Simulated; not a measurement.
### Question
K₂PdF₆ in space group P-3m1 (No. 164; K on 2d, Pd on 1a, F on 6i) is relaxed with HSE06 in a plane-wave PAW code. What lattice parameters of the conventional cell result?

### Answer
a = 5.783 Å, c = 4.740 Å.

### Question
Give the free coordinates with the occupied sites.

### Answer
In one choice of origin and axes:

```tsv
atom	site	symmetry	x	y	z
K	2d	3m.	0.6667	0.3333	0.2851
Pd	1a	-3m.	0.0000	0.0000	0.0000
F	6i	.m.	0.1588	0.3176	0.2205
```

### Question
Is it a metal or does it have a gap at this level?

### Answer
A gap of 4.56 eV.

The workflow started from a Materials Project entry (that database holds measured and hypothetical structures alike); the Crystallography Open Database files this formula in space group No. 164, but the cells were not matched. Its standing as an ambient phase is unchecked. Symmetry was held in the HSE06 relaxation; its stability against distortions is not shown here. No spin polarisation was allowed. The hybrid was solved on a coarse mesh, the path and, where they were found, the r²SCAN edge points; its band edges are the extreme levels among these. Scalar-relativistic: spin–orbit coupling is off unless named, which matters more the heavier the elements.

Potentials: the later of the program's two PAW sets.
